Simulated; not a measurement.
BN (rock salt, space group No. 225) at seven volumes, HSE06 in a plane-wave PAW code, scaled uniformly. One row is withheld.

| V (Å³/atom) | P (GPa) |
|---|---|
| 4.744 | 47.91 |
| 4.900 | 29.57 |
| 5.057 | 13.73 |
| 5.213 | 0.01 |
| 5.370 | -11.90 |
| 5.526 | -22.18 |
| 5.682 | ? |

Task: Fit the shown pressures and predict the withheld one.

Result: P = (3/2)B₀(x^(7/2) − x^(5/2))[1 + (3/4)(B′ − 4)(x − 1)] with x = (V₀/V)^(2/3). Least squares on the six rows gives V₀ = 5.213 Å³/atom, B₀ = 425 GPa, B′ = 3.78. At V = 5.682, x = 0.9442 and P = -31.11 GPa. The run itself gave -31.12 GPa.

Space group Fm-3m (rock salt). The cell is a constructed one: a structure type filled with these elements; neither database checked (COD, Materials Project) lists it. BN is usually hexagonal at ambient conditions (space group No. 194); its known dense forms are zinc blende (No. 216) and wurtzite (No. 186). The HSE06 relaxation kept the symmetry of its start; its stability against distortions is not shown here.

Potentials: the later of the program's two PAW sets.
